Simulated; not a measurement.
W$_{2}$NS$_{2}$:
```yaml
crystal:
  lattice:
    - [3.01732, 0.00000, 0.00000]
    - [-1.50866, 2.61308, 0.00000]
    - [0.00000, 0.00000, 38.00000]
  atoms:
    - { symbol: S, position: [0.33333, 0.66667, 0.42050] }
    - { symbol: W, position: [0.66667, 0.33333, 0.46331] }
    - { symbol: N, position: [0.00000, 0.00000, 0.50000] }
    - { symbol: W, position: [0.33333, 0.66667, 0.53669] }
    - { symbol: S, position: [0.66667, 0.33333, 0.57950] }
```
Free-standing layer in the xy plane with vacuum along z and no interaction between images.

Relaxed with r²SCAN+D4. Special points in fractions of this cell's reciprocal vectors: Γ (0.000, 0.000, 0.000); M (0.500, 0.000, 0.000); K (0.333, 0.333, 0.000).

Problem. List the band energies nearest the Fermi level at these points for plane-wave PAW r²SCAN+D4 with spin–orbit coupling.

Solution. In eV from the Fermi level; about four levels below and three above (degenerate sets whole), none deeper than 8.9 eV; points with the same levels are listed once.

```json
[
 {"k": "Γ", "below": "-0.74 -0.74 -0.51 -0.51", "above": "0.12 0.12 0.19 0.19"},
 {"k": "M", "below": "-2.22 -2.22 -1.78 -1.78", "above": "2.38 2.38 2.42 2.42"},
 {"k": "K", "below": "-4.45 -4.45 -0.13 -0.13", "above": "0.22 0.22 0.41 0.41"}
]
```

Space group P-3m1 (M2XT2 MXene (fcc sites)-type). The layer was typed in or built on a layer type; whether it exists free-standing was not checked. The r²SCAN+D4 relaxation kept the symmetry of its start; its stability against distortions is not shown here. The workflow began spin-polarised and lost its moments.

Potentials: the later of the program's two PAW sets.
